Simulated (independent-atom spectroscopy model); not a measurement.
Model calculation of the angle-resolved photoelectron peak ratio of a uniform film on a substrate, with effective attenuation lengths from TPP-2M inelastic mean free paths (nominal band gaps) corrected for elastic scattering by the single-scattering albedo, Dirac-Hartree-Slater cross sections, magic-angle geometry in the dipole approximation. Angles are from the surface normal. Film GaN (5.43 g/cm³) on Al₂O₃ (3.95 g/cm³), photon energy 5414.7 eV, peaks Ga 2s (film) and Al 1s (substrate).

Attenuation lengths: 5.68 nm for the film peak in the film, 5.36 nm for the substrate peak in the film and 6.94 nm in the substrate.

Question: The model is R = R∞·[1 − exp(−d/(L_f cos θ))]/exp(−d/(L_s cos θ)), with L_f and L_s the lengths of the film and substrate peaks in the film, and R∞ = 0.7865 the ratio of the two bulk signals. How thick is the film?

```
emission angle (°)  film/substrate ratio
                 0                0.0992
                10                 0.101
                20                 0.106
                30                 0.116
                40                 0.132
                45                 0.144
                50                 0.160
                55                 0.182
```

Answer: d = 0.67 nm. At normal emission 1 − exp(−d/L_f) = 0.111 and exp(−d/L_s) = 0.883, which gives R ≈ 0.0992.
